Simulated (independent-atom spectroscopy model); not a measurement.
Calculated for a thin film: kinematic factor at the mean atomic weight, Rutherford cross section in the laboratory frame with L'Ecuyer screening, area = atoms × cross section. Energy loss, isotope splitting and nuclear resonances are left out, resolution is ideal, and atoms about as light as the ion give no peak. Conditions: 2 MeV ⁷Li ions, scattering angle 150°.

Q: Which composition gives this spectrum?

| energy (keV) | relative intensity |
| --- | --- |
| 946 | 15.5 |
| 1016 | 4.4 |
| 1730 | 100.0 |

In this model the signal per atom, relative to the largest, is 0.0517 for the peak at 946, 0.0654 for the peak at 1016, 1.00 for the peak at 1730.

A. KTaCl₆
B. K₂TaCl₆
C. K₂Ta₂Cl₅
D. K₂Ta₃Cl₉

A: D. Assignments: 946 Cl, 1016 K, 1730 Ta. Intensity over signal per atom gives Cl 15.5/0.0517 ≈ 300, K 4.4/0.0654 ≈ 67, Ta 100.0/1.00 ≈ 100, in the ratio 9 : 2 : 3.
